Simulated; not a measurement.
Clean, relaxed (001) surface of Ti2C, space group R-3m (No. 166) (top face towards +c; atoms held fixed, by place in the list: 1, 2, 3):

```xyz
6
Lattice="3.0835 0.0000 0.0000 -1.5418 2.6704 0.0000 0.0000 0.0000 24.1051" Properties=species:S:1:pos:R:3 pbc="T T T"
Ti    0.0000    1.7803    8.5000
C     0.0000    0.0000    9.6389
Ti    1.5418    0.8901   10.7778
Ti    0.0000    0.0000   13.2943
C     1.5418    0.8901   14.4704
Ti    0.0000    1.7803   15.5602
```

Level of theory: DFT PBE, scalar-relativistic, plane waves, PAW. Settings: cutoff 420 eV, Γ-centred mesh 12×12×1 on the computed 6-atom cell, Gaussian smearing of 0.10 eV; no spin polarisation. The cell repeats along c with a dipole correction in the vacuum.

The adsorption energy is E(slab + adsorbate) − E(slab) − E(free adsorbate, spin-polarised where open-shell). With the adsorbate the cell is lengthened along c to keep the vacuum.

**Question.** CO is put at the bridge (Ti-Ti) at (0.83, 0.67) site, one adsorbate per 8.2 Å². What structure does it relax to?

**Answer.** E_ads = -1.50 eV. Contacts: C–Ti 2.39 Å. Bonds within the adsorbate: C–O 1.17 Å.

```xyz
8
Lattice="3.0835 0.0000 0.0000 -1.5418 2.6704 0.0000 0.0000 0.0000 27.2551" Properties=species:S:1:pos:R:3 pbc="T T T"
Ti    0.0000    1.7803    8.5000
C     0.0000    0.0000    9.6389
Ti    1.5418    0.8901   10.7778
Ti    0.0000    0.0019   13.3224
C     1.5418    0.8925   14.4535
Ti    0.0000    1.7865   15.5839
C     0.0000   -0.0396   17.2080
O     0.0000   -0.0134   18.3784
```

Each end is the local minimum or symmetric point that its start leads to. The slab is only 7.1 Å thick, so the energies aren't converged with thickness.

Wall time of the runs, where recorded: PBE cell relaxation (3 atoms), 68 s; PBE relaxation (5 runs, 2 to 8 atoms), 26 s to 7.4 min each. They ran on one thread of Intel Xeon 6975P-C (Granite Rapids) or Intel Xeon at 2.7 GHz (where recorded). Launch command of the longest: `dft run input.yaml --threads 1 --pin off --max-ram 2560MiB --backend cpu --events-out ev --progress --plain --runs-dir out`. Each time covers all that its run computed. Some hosts were shared with other jobs. The program was a development build.
